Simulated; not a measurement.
W: one input, then a changed one

The geometry is COD entry 1534935, unchecked; take it as a test cell.

First run: DFT, r2SCAN, all-electron LAPW, scalar-relativistic.

Command: `dft run input.yaml --threads 1 --pin off --max-ram 2048MiB --backend cpu --events-out ev --progress --plain --runs-dir out` The run took 28 s on 1 thread of Arm Neoverse V1, on a shared host, peak memory 0.44 GiB.

```yaml
crystal:
  lattice:
    - [0.0, 2.03, 2.03]
    - [2.03, 0.0, 2.03]
    - [2.03, 2.03, 0.0]
  atoms:
    - { symbol: W, position: [0.0, 0.0, 0.0] }
kpoints:
  mp_grid: { grid: [14, 14, 14] }
  band_path:
    path:
      - [0.0, 0.0, 0.0]
      - [0.5, 0.0, 0.5]
      - [0.625, 0.25, 0.625]
      - [0.375, 0.375, 0.75]
      - [0.0, 0.0, 0.0]
      - [0.5, 0.5, 0.5]
      - [0.5, 0.25, 0.75]
      - [0.5, 0.0, 0.5]
    npoints: 5
scf:
  occupations: { method: fermi_dirac, width: 0.05 }
hamiltonian:
  xc: r2scan
  pseudopotentials: { kind: all_electron, lapw: { basis_error: 0.00025 } }
output:
  forces: true
  stress: true
  eigenvalues: true
```

Result: converged; pressure -8.76 GPa; no gap on the k mesh; 9 SCF iterations.

Spin–orbit coupling is left out, though it moves levels of the heavy atoms by tenths of an eV or more.

The input is then changed:

```diff
@@ -21,7 +21,9 @@
 scf:
   occupations: { method: fermi_dirac, width: 0.05 }
+  mixing: { preconditioner: ldos }
 hamiltonian:
-  xc: r2scan
+  xc: rpbe
   pseudopotentials: { kind: all_electron, lapw: { basis_error: 0.00025 } }
+  dispersion: d3bj
 output:
   forces: true
```

(1) What does the second run give?

Results:

(1) It converged; pressure -44.7 GPa; no gap on the k mesh; 7 SCF iterations.
